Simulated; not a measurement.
## RbNaS: vacancy hop by nudged elastic band

Run with:

```bash
dft run input.yaml --threads 4 --pin off --max-ram 8192MiB --backend cpu --events-out ev --progress --plain --runs-dir out
```

Input:

```yaml
crystal:
  lattice:
    - [9.366992, 0.0, 0.0]
    - [0.0, 9.366992, 0.0]
    - [0.0, 0.0, 7.538873]
  atoms:
    - { symbol: Rb, position: [0.00047411, 0.25091594, 0.6511257] }
    - { symbol: Rb, position: [0.24979397, 0.00175438, 0.35338061] }
    - { symbol: Na, position: [0.25130066, 0.25386091, -0.00387099] }
    - { symbol: S, position: [0.00315518, 0.25249016, 0.20275785] }
    - { symbol: S, position: [0.24840038, -0.00182393, 0.79656135] }
    - { symbol: Rb, position: [-6.894e-05, 0.75227226, 0.64948762] }
    - { symbol: Rb, position: [0.24958213, 0.50111379, 0.34798197] }
    - { symbol: Na, position: [0.00013565, 0.50425026, 0.0029296] }
    - { symbol: Na, position: [0.24779868, 0.75108469, 0.00046184] }
    - { symbol: S, position: [-0.00281095, 0.75092437, 0.20383195] }
    - { symbol: S, position: [0.25315085, 0.50138103, 0.79749335] }
    - { symbol: Rb, position: [0.50223294, 0.25193009, 0.65183144] }
    - { symbol: Rb, position: [0.74736973, 0.00084525, 0.35034095] }
    - { symbol: Na, position: [0.49525057, 0.0013137, -0.00253055] }
    - { symbol: Na, position: [0.75081121, 0.25143963, 0.00388865] }
    - { symbol: S, position: [0.50005398, 0.24562643, 0.21215528] }
    - { symbol: S, position: [0.74894101, 0.00293265, 0.79227399] }
    - { symbol: Rb, position: [0.49699713, 0.75226696, 0.65246788] }
    - { symbol: Rb, position: [0.75258924, 0.5000805, 0.34784222] }
    - { symbol: Na, position: [0.49615009, 0.49805756, 0.00592352] }
    - { symbol: Na, position: [0.75178968, 0.75078335, -0.00103485] }
    - { symbol: S, position: [0.49961646, 0.75028419, 0.20241387] }
    - { symbol: S, position: [0.75120733, 0.50198039, 0.79107293] }
kpoints:
  mp_grid: { grid: [2, 2, 2] }
magnetization:
  spin_polarized: false
scf:
  occupations: { method: cold, width: 0.15 }
hamiltonian:
  pseudopotentials: { kind: paw }
  xc: pbe
basis:
  ecutwfc: 420
neb:
  images: 3
  relax_end_points: true
  climbing: true
  f_tol: 0.05
  max_iterations: 40
  order_check: false
  final_atoms:
    - { symbol: Rb, position: [0.00047411, 0.25091594, 0.6511257] }
    - { symbol: Rb, position: [0.24979397, 0.00175438, 0.35338061] }
    - { symbol: Na, position: [0.25130066, 0.25386091, -0.00387099] }
    - { symbol: S, position: [0.00315518, 0.25249016, 0.20275785] }
    - { symbol: S, position: [0.24840038, -0.00182393, 0.79656135] }
    - { symbol: Rb, position: [-6.894e-05, 0.75227226, 0.64948762] }
    - { symbol: Rb, position: [0.24958213, 0.50111379, 0.34798197] }
    - { symbol: Na, position: [0.00013565, 0.50425026, 0.0029296] }
    - { symbol: Na, position: [0.24779868, 0.75108469, 0.00046184] }
    - { symbol: S, position: [-0.00281095, 0.75092437, 0.20383195] }
    - { symbol: S, position: [0.25315085, 0.50138103, 0.79749335] }
    - { symbol: Rb, position: [0.50223294, 0.25193009, 0.65183144] }
    - { symbol: Rb, position: [0.74736973, 0.00084525, 0.35034095] }
    - { symbol: Na, position: [0.49525057, 0.0013137, -0.00253055] }
    - { symbol: Na, position: [0.75081121, 0.25143963, 0.00388865] }
    - { symbol: S, position: [0.50005398, 0.24562643, 0.21215528] }
    - { symbol: S, position: [0.74894101, 0.00293265, 0.79227399] }
    - { symbol: Rb, position: [0.49699713, 0.75226696, 0.65246788] }
    - { symbol: Rb, position: [0.75258924, 0.5000805, 0.34784222] }
    - { symbol: Na, position: [0.49615009, 0.49805756, 0.00592352] }
    - { symbol: Na, position: [1.00122853, 1.00179177, 0.00203972] }
    - { symbol: S, position: [0.49961646, 0.75028419, 0.20241387] }
    - { symbol: S, position: [0.75120733, 0.50198039, 0.79107293] }
```

Origin of the cell: a database entry, scaled a little.

The cell is 2×2×1 cells of RbNaS with one Na taken out; atom 21 (Na) hops into the empty site, 3.31 Å away before the end points are relaxed. All atoms were shaken by about 0.02 Å first.

Output (shortened):

```
Warning: neb: disabling space-group detection — the band's intermediate images generally break the endpoint symmetry, so no spatial operation reduces the k-mesh or symmetrises the density, ex […]
Pseudopotentials: kind: paw
Pseudopotential: Rb, paw, valence charge 9, recommended cutoff 420 eV (normal), Rb.paw
Pseudopotential: Na, paw, valence charge 9, recommended cutoff 420 eV (normal), Na.paw
Pseudopotential: S, paw, valence charge 6, recommended cutoff 420 eV (normal), S.paw
Functional definition: PBE
  exchange = pbe_x(kappa = kappa, mu = beta*pi^2/3)
  correlation = pbe_c(beta = beta)
parallel-image band execution: 2 concurrent image workers
NEB image 0
Crystal: 23 atoms, lattice volume = 661.465 Å³
Basis set: ecut = 420 eV, 12937 PW (Γ), exchange–correlation on 128×128×108 points (8 copies of the dense FFT grid, shifted against one another)
[… 9 lines left out …]
Initial density: superposition of atomic densities (neutral atoms: chi_scale 0, normalization atom), corrected by the library's trained network
Functional: x = pbe(κ = 0.804, μ = 0.219515), c = pbe(β = 0.066725)
SCF iter   1: F=—  HF=-43783.026225 eV  Δρ=3.86e-3  dr2=2.70e-1
SCF iter   2: F=—  HF=-43782.953270 eV  S|Δr|=    0.00e0  Δρ=4.40e-3  dr2=5.69e-1  defer=19
SCF iter   3: F=—  HF=-43782.950910 eV  S|Δr|=    0.00e0  Δρ=2.50e-3  dr2=1.41e-1  defer=19
[… 10 lines left out …]
SCF iter  14: F=—  HF=-43782.912875 eV  S|Δr|=    0.00e0  Δρ=5.17e-6  dr2=7.16e-7  defer=1
SCF iter  15: F=—  HF=-43782.912875 eV  S|Δr|=    0.00e0  Δρ=2.79e-6  dr2=2.26e-7  defer=1
SCF iter  16: F=-43782.912875 eV  HF=-43782.912875 eV  S|Δr|=    0.00e0  Δρ=4.65e-7  dr2=5.43e-9
NEB iter   1: max|band force component| = 8.162e-1 eV/Å  barrier→ = 0.8419 eV  barrier← = 0.8419 eV  Δτ_max = 0.0998 Å  (66 SCF iters)
NEB iter   2: max|band force component| = 2.807e-1 eV/Å  barrier→ = 0.6003 eV  barrier← = 0.6003 eV  CI = image 2  Δτ_max = 0.1080 Å  (29 SCF iters)
NEB iter   3: max|band force component| = 7.380e-2 eV/Å  barrier→ = 0.5380 eV  barrier← = 0.5380 eV  CI = image 2  Δτ_max = 0.0436 Å  (25 SCF iters)
NEB iter   4: max|band force component| = 2.276e-2 eV/Å  barrier→ = 0.5318 eV  barrier← = 0.5318 eV  CI = image 2  Δτ_max = 0.0000 Å  (27 SCF iters)
--- NEB band (5 images, 4 band iterations, 147 SCF iterations, 71 more in tests of the images' electronic states and relaxations of end points) ---
  forward barrier  = 0.531831 eV
  backward barrier = 0.531835 eV
  lagrangian_above_aufbau_ev (what the smearing adds, to first order; not taken off the barriers): saddle image +0.078728 eV, end points +0.080318 and +0.080253 eV
  climbing image's point = of an order that was not read
  energies are F+E_penalty+E_count in eV, relative to image 0
  image     s (Å)  Δ vs image 0  max|band force component| (eV/Å)
      0    0.0000      0.000000                                 —
      1    0.8369      0.266746                          8.922e-3
  *   2    1.6737      0.531831                          2.276e-2
      3    2.5111      0.266472                          8.914e-3
      4    3.3484     -0.000003                                 —
```

The converged band:

| image | path over all atoms (Å) | ΔF (eV) | Na x | y | z (Å) |
| --- | --- | --- | --- | --- | --- |
| 0 | 0.00 | 0.000 | 7.08 | 7.09 | 0.00 |
| 1 | 0.84 | 0.267 | 7.61 | 7.62 | 0.00 |
| 2 | 1.67 | 0.532 | 8.19 | 8.21 | 0.00 |
| 3 | 2.51 | 0.266 | 8.78 | 8.79 | 0.00 |
| 4 | 3.35 | 0.000 | 9.31 | 9.32 | 0.00 |

Highest image (2), forces in eV/Å:

```xyz
23
Lattice="9.367 0.000 0.000 0.000 9.367 0.000 0.000 0.000 7.539" Properties=species:S:1:pos:R:3:forces:R:3 pbc="T T T" image=2
Rb   -0.005    2.255    4.980   -0.003   -0.002   -0.003
Rb    2.242    0.008    2.566   -0.002   -0.003    0.003
Na    2.263    2.276    0.003    0.003    0.003    0.000
S    -0.048    2.359    1.602   -0.005   -0.004    0.001
S     2.346   -0.034    5.944   -0.004   -0.005   -0.001
Rb    0.065    6.969    4.908    0.005   -0.005   -0.023
Rb    2.399    4.634    2.670    0.002   -0.002    0.003
Na   -0.021    4.693    0.032    0.004    0.002    0.002
Na    2.340    7.055    0.032   -0.002   -0.004    0.002
S     0.168    6.866    1.757   -0.006    0.006    0.011
S     2.350    4.683    6.044   -0.003    0.003   -0.002
Rb    4.621    2.412    4.875   -0.002    0.002   -0.003
Rb    6.955    0.078    2.637   -0.005    0.005    0.023
Na    4.680   -0.008   -0.025    0.002    0.004   -0.002
Na    7.042    2.354   -0.025   -0.004   -0.002   -0.002
S     4.670    2.363    1.502    0.003   -0.003    0.002
S     6.852    0.181    5.788    0.006   -0.006   -0.011
Rb    4.779    7.038    4.980    0.002    0.003   -0.003
Rb    7.025    4.792    2.566    0.003    0.002    0.003
Na    4.757    4.770    0.003   -0.003   -0.003    0.000
Na    8.194    8.207    0.003    0.000    0.000    0.000
S     4.674    7.081    1.602    0.004    0.005    0.001
S     7.068    4.687    5.944    0.005    0.004   -0.001
```

Barrier of this path: 0.53 eV forwards, 0.53 eV backwards, after 4 band iterations.

Caveats: no moments, though an odd count or open d shells may carry them; the k mesh is coarse if the cell is a metal; a small cell with a neutral vacancy and no spin, whose shape can make like sites unlike; the cell is held at a rescaled volume, and strain moves barriers; the hop was drawn among near neighbours and need not be the easiest path; few images and a loose tolerance, and neither the top nor the ends were tested for their order.

Time: 220 s of wall time on 4 CPU thread(s) of a shared host, from the program's own first density.
